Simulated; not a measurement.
### Question
Each is relaxed and computed with r²SCAN in a plane-wave PAW code. Which is the only one with a gap?
(A) SmZnSi, P-6m2 (Sm on 1a, Zn on 1d, Si on 1f)
(B) SiO2, P4_2/nmc (Si on 2a, O on 4d)
(C) SiSnPt5, P4/mmm (Si on 1b, Sn on 1c, Pt on 4i, Pt on 1a)
(D) CeCu2SiGe, I4mm (Ce on 2a, Si on 2a, Cu on 4b, Ge on 2a)

### Answer
B, SiO2, P4_2/nmc (Si on 2a, O on 4d). SiO2: gap 5.93 eV (indirect); SiSnPt5: metal; SmZnSi: metal; CeCu2SiGe: metal. The 4f shell is in the valence, and the state reached may lie above the lowest one. Spin orders computed, not proven ground states: SmZnSi, P-6m2 (Sm on 1a, Zn on 1d, Si on 1f) ferromagnetic. Constructed cells (a structure type filled with these elements, in neither database checked): SiO2, P4_2/nmc (Si on 2a, O on 4d). Not the usual ambient phase: SiO2, P4_2/nmc (Si on 2a, O on 4d). Standing as an ambient phase not checked: SiSnPt5, P4/mmm (Si on 1b, Sn on 1c, Pt on 4i, Pt on 1a); SmZnSi, P-6m2 (Sm on 1a, Zn on 1d, Si on 1f); CeCu2SiGe, I4mm (Ce on 2a, Si on 2a, Cu on 4b, Ge on 2a). Perhaps ordered models of mixed-site phases: SmZnSi, P-6m2 (Sm on 1a, Zn on 1d, Si on 1f). All cells were relaxed under the symmetry of their starts (and spin orders); stability against distortions was not tested throughout. Rows with no word on spin ran without spin polarisation. No Hubbard U is applied. Scalar-relativistic: spin–orbit coupling is off unless named, which matters more the heavier the elements.

Potentials: the later of the program's two PAW sets.
